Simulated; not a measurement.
MnO$_{2}$:
```
MnO2
1.0
    0.00000     4.01626     4.01626
    4.01626     0.00000     4.01626
    4.01626     4.01626     0.00000
Mn O
4 8
Direct
  0.12500   0.62500   0.12500
  0.12500   0.12500   0.12500
  0.62500   0.12500   0.12500
  0.12500   0.12500   0.62500
  0.33269   0.88910   0.88910
  0.36090   0.36090   0.91731
  0.88910   0.33269   0.88910
  0.36090   0.36090   0.36090
  0.88910   0.88910   0.88910
  0.36090   0.91731   0.36090
  0.88910   0.88910   0.33269
  0.91731   0.36090   0.36090
```
The run started spin-polarised and ended ferromagnetic.

Relaxed with r²SCAN. Special points in fractions of this cell's reciprocal vectors: Γ (0.000, 0.000, 0.000); X (0.500, 0.000, 0.500); U (0.625, 0.250, 0.625); K (0.375, 0.375, 0.750); L (0.500, 0.500, 0.500); W (0.500, 0.250, 0.750).

Question: List the band energies nearest the valence-band maximum at these points for DFT-r²SCAN with PAW potentials.

Answer: In eV from the valence-band maximum; about four levels below and three above (degenerate sets whole), none deeper than 8.9 eV; points with the same levels are listed once.

| k | below | above |
|---|---|---|
| Γ ↑ | -0.53 -0.53 -0.53 -0.29 | 3.18 3.18 3.18 |
| X ↑ | -0.16 -0.16 -0.11 -0.11 | 2.44 2.44 2.87 2.87 |
| U ↑ | -0.30 -0.14 -0.11 -0.01 | 2.65 2.65 2.92 |
| L ↑ | -0.46 -0.28 -0.28 -0.23 | 2.92 2.92 2.94 |
| W ↑ | -0.12 -0.12 -0.07 -0.07 | 2.72 2.72 2.87 2.87 |
| Γ ↓ | -1.74 -1.74 -1.74 -0.40 -0.40 -0.40 | 1.45 1.45 2.65 2.65 2.65 |
| X ↓ | -1.22 -1.22 -0.84 -0.84 | 2.50 2.50 2.84 2.84 |
| U ↓ | -1.19 -1.14 -1.10 -0.76 | 2.42 2.70 2.80 |
| L ↓ | -1.26 -1.26 -0.49 -0.49 | 2.11 2.11 2.94 2.94 |
| W ↓ | -1.12 -1.12 -1.03 -1.03 | 2.68 2.68 2.76 2.76 |

Space group Fd-3m. The workflow started from a Materials Project entry (that database holds measured and hypothetical structures alike); the Crystallography Open Database copy checked does not list it. It is not the phase usual at ambient conditions (space group No. 136). The r²SCAN relaxation kept the symmetry of its start; its stability against distortions is not shown here. Spin order of the final state: ferromagnetic, chosen from 2 collinear starts compared on coarse meshes (ties went to the first, and starts can fall back to one state), not a proven ground state. Other orbital occupations within this spin state were not tried. No Hubbard U is applied.

Potentials: the later of the program's two PAW sets.
